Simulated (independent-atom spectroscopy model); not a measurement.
**Photoelectron survey of LiLuF₄**

Material: LiLuF₄, density 6.448 g/cm³ (from a DFT-relaxed cell). Simulated without chemical shifts from Dirac-Slater cross sections, dipole angular factors and TPP-2M paths; analyser transmission is flat. The TPP-2M gap parameter is set to 0, which shortens the paths if the solid is an insulator. At this photon energy non-dipole terms are ignored and TPP-2M is extrapolated. Listed are full shells bound by more than 14 eV, with kinetic energy above 150 eV and area above 1 % of the strongest (a doublet is listed only if both partners pass the cuts on binding and kinetic energy, and then whole if its stronger partner passes 1 %); Auger lines and the 2s levels of N, O and F are left out, and shallow levels are bands in real solids.

Input settings:

```yaml
task: "xps"
elements: ["Li", "Lu", "F"]
counts: [1, 1, 4]
density: 6.448   # g/cm^3
photon_energy: 9251.7   # eV
source_analyser_angle: 54.7   # deg
valence_electrons: 38
tpp_gap_parameter: 0.0   # eV
```

Conditions: photon energy 9251.7 eV, 54.7° between source and analyser.

Peaks as binding energy (eV) (assignment, relative intensity): 26.7 (Lu 5p3/2, 3.4), 33.6 (Lu 5p1/2, 2.2), 57.3 (Lu 5s, 2.7), 196.3 (Lu 4d5/2, 13.0), 206.1 (Lu 4d3/2, 9.9), 359.2 (Lu 4p3/2, 25.9), 412.4 (Lu 4p1/2, 15.5), 506.8 (Lu 4s, 15.2), 685.4 (F 1s, 17.9), 1589.0 (Lu 3d5/2, 58.5), 1639.0 (Lu 3d3/2, 43.9), 2024.0 (Lu 3p3/2, 100.0), 2264.0 (Lu 3p1/2, 57.1), 2491.0 (Lu 3s, 48.2).

Question: How do the shares of the listed intensity compare with the atomic fractions?

Answer: Lu: 95.7 % of the intensity, 16.7 % of the atoms; F: 4.3 % of the intensity, 66.7 % of the atoms. Subshell cross sections and mean free paths differ from peak to peak. No peak is listed for Li (not excited, outside the range or under the cut).
